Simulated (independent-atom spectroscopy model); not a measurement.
Calculated thin-foil intensities (RBEB ionisation, xraylib yields and rates) for an ideal detector. Only a fixed set of main lines is modelled (Kα, Kβ; from Sc Lℓ, Lη, Lα, Lβ1-4,6,15, Lγ1-3; from Gd Mα and Mβ, which are rough), and Siegbahn partners within 80 eV are merged at their weighted mean. Lines under 0.5 % are left out. Conditions: 200 keV beam, spectrum up to 40 keV.

Question: Every element of the compound shows at least one peak. Which elements are present, and in what ratio?

```csv
energy (keV),relative intensity
0.811,6.2
0.831,1.5
0.929,100.0
0.949,25.7
1.022,5.1
3.045,3.7
3.272,1.2
3.443,98.2
3.663,41.6
3.734,17.3
3.792,0.74
3.905,11.6
4.132,5.0
4.289,3.7
4.376,3.4
4.730,1.2
4.838,94.6
5.263,41.9
5.276,6.4
5.363,9.7
5.434,0.84
5.613,15.3
6.054,6.9
6.335,3.8
8.041,95.5
8.905,12.8
25.044,10.0
25.271,18.7
28.471,5.2
29.112,0.98
34.279,5.9
34.720,10.8
39.170,1.1
39.258,2.1
```

In this model the signal per atom, relative to the largest, is 1.00 for the peak at 0.929, 0.982 for the peak at 3.443, 0.946 for the peak at 4.838.

Answer: CeCuSn. Assignments: 0.811 Cu Lℓ, 0.831 Cu Lη, 0.929 Cu Lα1,2, 0.949 Cu Lβ1, 1.022 Cu Lβ3,4, 3.045 Sn Lℓ, 3.272 Sn Lη, 3.443 Sn Lα1,2, 3.663 Sn Lβ1, 3.734 Sn Lβ3,4, 3.792 Sn Lβ6, 3.905 Sn Lβ2,15, 4.132 Sn Lγ1, 4.289 Ce Lℓ, 4.376 Sn Lγ2,3, 4.730 Ce Lη, 4.838 Ce Lα1,2, 5.263 Ce Lβ1, 5.276 Ce Lβ4, 5.363 Ce Lβ3, 5.434 Ce Lβ6, 5.613 Ce Lβ2,15, 6.054 Ce Lγ1, 6.335 Ce Lγ2,3, 8.041 Cu Kα1,2, 8.905 Cu Kβ1,3, 25.044 Sn Kα2, 25.271 Sn Kα1, 28.471 Sn Kβ1,3, 29.112 Sn Kβ2, 34.279 Ce Kα2, 34.720 Ce Kα1, 39.170 Ce Kβ3, 39.258 Ce Kβ1. Intensity over signal per atom gives Cu 100.0/1.00 ≈ 100, Sn 98.2/0.982 ≈ 100, Ce 94.6/0.946 ≈ 100, in the ratio 1 : 1 : 1.
